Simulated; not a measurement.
Li2O:
```
CELL_PARAMETERS angstrom
      0.00000     2.31287     2.31287
      2.31287     0.00000     2.31287
      2.31287     2.31287     0.00000
ATOMIC_POSITIONS crystal
  O  0.00000 0.00000 0.00000
  Li 0.75000 0.75000 0.75000
  Li 0.25000 0.25000 0.25000
```

Relaxed with PBE. Special points in fractions of this cell's reciprocal vectors: Γ (0.000, 0.000, 0.000); X (0.500, 0.000, 0.500); U (0.625, 0.250, 0.625); K (0.375, 0.375, 0.750); L (0.500, 0.500, 0.500); W (0.500, 0.250, 0.750).

### Question
List the band energies nearest the valence-band maximum at these points for PBE in a plane-wave PAW code.

### Answer
In eV from the valence-band maximum; about four levels below and three above (degenerate sets whole), none deeper than 8.9 eV; … stands for higher levels left out; points with the same levels are listed once.

```tsv
k	below	above
Γ	0.00 0.00 0.00	5.24 …
X	-1.60 -1.37 -1.37	4.98 13.50 13.50
U	-2.00 -1.51 -1.08	6.55 11.57 13.27
L	-2.76 -0.44 -0.44	9.19 9.77 …
W	-1.81 -1.48 -1.48	7.17 10.40 …
```

Space group Fm-3m (anti-fluorite). The cell was relaxed with PBE under the symmetry of its start. The volume moved by -18 % from the start of the relaxation. The volume fell by over 15 % from the filed cell, which may lack light atoms or belong to other conditions.

Potentials: the later of the program's two PAW sets.
